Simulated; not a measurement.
Relaxed YOF (space group R-3m):

```
CELL_PARAMETERS angstrom
      3.73767     2.15794    12.38231
     -1.86884     1.07897     6.19115
      0.00000    -2.15794     6.19115
ATOMIC_POSITIONS crystal
  Y  0.37090 0.74180 0.74180
  Y  0.87090 0.74180 0.74180
  Y  0.12910 0.25820 0.25820
  Y  0.62910 0.25820 0.25820
  O  0.31060 0.62120 0.62120
  O  0.81060 0.62120 0.62120
  O  0.18940 0.37880 0.37880
  O  0.68940 0.37880 0.37880
  F  0.06521 0.13042 0.13042
  F  0.56521 0.13042 0.13042
  F  0.43479 0.86958 0.86958
  F  0.93479 0.86958 0.86958
```

A phonon eigenvector at L = (0.5, 0.0, 0.0) is frozen into this cell: atom i moves by Q times the vector below, so Q is the largest atomic displacement, in Å. The cell is held. (q is in reciprocal vectors of the primitive cell; the cell shown is doubled to hold the pattern.)

```json
[
 {"atom": "Y1", "x": "-0.043", "y": "0.074", "z": "0.000"},
 {"atom": "Y2", "x": "0.043", "y": "-0.074", "z": "0.000"},
 {"atom": "Y3", "x": "-0.043", "y": "0.074", "z": "0.000"},
 {"atom": "Y4", "x": "0.043", "y": "-0.074", "z": "0.000"},
 {"atom": "O5", "x": "0.262", "y": "-0.454", "z": "0.000"},
 {"atom": "O6", "x": "-0.262", "y": "0.454", "z": "0.000"},
 {"atom": "O7", "x": "0.262", "y": "-0.454", "z": "0.000"},
 {"atom": "O8", "x": "-0.262", "y": "0.454", "z": "0.000"},
 {"atom": "F9", "x": "0.500", "y": "-0.866", "z": "0.000"},
 {"atom": "F10", "x": "-0.500", "y": "0.866", "z": "0.000"},
 {"atom": "F11", "x": "0.500", "y": "-0.866", "z": "0.000"},
 {"atom": "F12", "x": "-0.500", "y": "0.866", "z": "0.000"}
]
```

All values below come from LDA (plane waves to 420 eV, PAW, scalar-relativistic). k mesh 5×10×10 (Γ-centred), Fermi-Dirac smearing 0.05 eV. E stands for the smeared free energy. YOF is run without spin polarisation. YOF was relaxed with its symmetry unable to fall. The zero of ΔE is the undisplaced structure.

| Q (Å) | ΔE (meV/cell) |
|---|---|
| -0.100 | 189.9 |
| -0.067 | 84.1 |
| -0.033 | 21.0 |
| 0.000 | 0.0 |
| 0.033 | 21.0 |
| 0.067 | 84.1 |
| 0.100 | 189.9 |

Problem. Which DFPT wavenumber at L = (0.5, 0.0, 0.0) belongs to this mode?
A. 184 cm⁻¹
B. 326 cm⁻¹
C. 393 cm⁻¹
D. 130 cm⁻¹

Solution. B, 326 cm⁻¹. The curvature of the scan gives 326 cm⁻¹

(A displaced cell: forces are minus the slopes of the energy, force constants its curvatures, and phonons follow from these.)
